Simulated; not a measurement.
LiF:
```
CELL_PARAMETERS angstrom
      0.00000     1.95376     1.95376
      1.95376     0.00000     1.95376
      1.95376     1.95376     0.00000
ATOMIC_POSITIONS crystal
  Li 0.00000 0.00000 0.00000
  F  0.50000 0.50000 0.50000
```

x, y and z are the axes in which the lattice vectors are written.

Task: Give the high-frequency dielectric tensor and the Born effective charge tensors of the independent atoms from DFPT, DFT-LDA with PAW potentials.

Result: 
ε∞:
```
2.12  0.00  0.00
0.00  2.12  0.00
0.00  0.00  2.12
```
Z* of atom 1 (Li), rows: field, columns: displacement, in e:
```
1.04  0.00  0.00
0.00  1.04  0.00
0.00  0.00  1.04
```
Z* of atom 2 (F), rows: field, columns: displacement, in e:
```
-1.04   0.00   0.00
 0.00  -1.04   0.00
 0.00   0.00  -1.04
```

Space group Fm-3m (rock salt). The LDA relaxation kept the symmetry of its start.

Potentials: the earlier of the program's two PAW sets. The files were generated under PBE; for other functionals the program regenerates the frozen cores, and for LDA and PBEsol the local potential too.
